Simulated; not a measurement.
The relaxed structure here is a generated cell of NbP: the first start was made by a random draw of sites in a space group, and the end was not matched to a known phase here, so it may be hypothetical.

A relaxed structure of NbP. Method: r2SCAN (plane waves to 500 eV, PAW, scalar-relativistic).

```xyz
4
Lattice="-1.6734 2.5463 3.7060 1.6734 -2.5463 3.7060 1.6734 2.5463 -3.7060" Properties=species:S:1:pos:R:3 pbc="T T T"
Nb     0.0000     2.5463     1.4750
Nb     1.6734     0.0000     2.2310
P      1.6734     1.2232     0.0000
P      0.0000     1.3230     3.7060
```

Question: Determine the symmetry and give the standard cell with its independent sites.

Answer: Space group Immm (No. 71); a = 3.347 Å, b = 5.093 Å, c = 7.412 Å, α = 90.00°, β = 90.00°, γ = 90.00°

```
atom  site  symmetry       x       y       z
----  ----  --------  ------  ------  ------
Nb      4j       mm2  0.0000  0.5000  0.1990
P       4h       m2m  0.5000  0.2402  0.0000
```

Question: Give the shortest distances between elements (the closest pairs, up to four, under 3.6 Å).

Answer: P–P 2.45 Å; Nb–P 2.54 Å; Nb–Nb 2.95 Å.

```json
{
  "volume_per_atom": "15.79 Å³",
  "band_gap": "zero (metallic)",
  "Density of states at the Fermi level": "about 0.56 states/eV/atom (0.05 eV Fermi–Dirac broadening, 17×17×17 k-mesh)"
}
```

No spin polarisation in the result.

It was reached from a disturbed copy of a Pmmm (No. 47) cell, against which it lies -0.89 eV/atom.
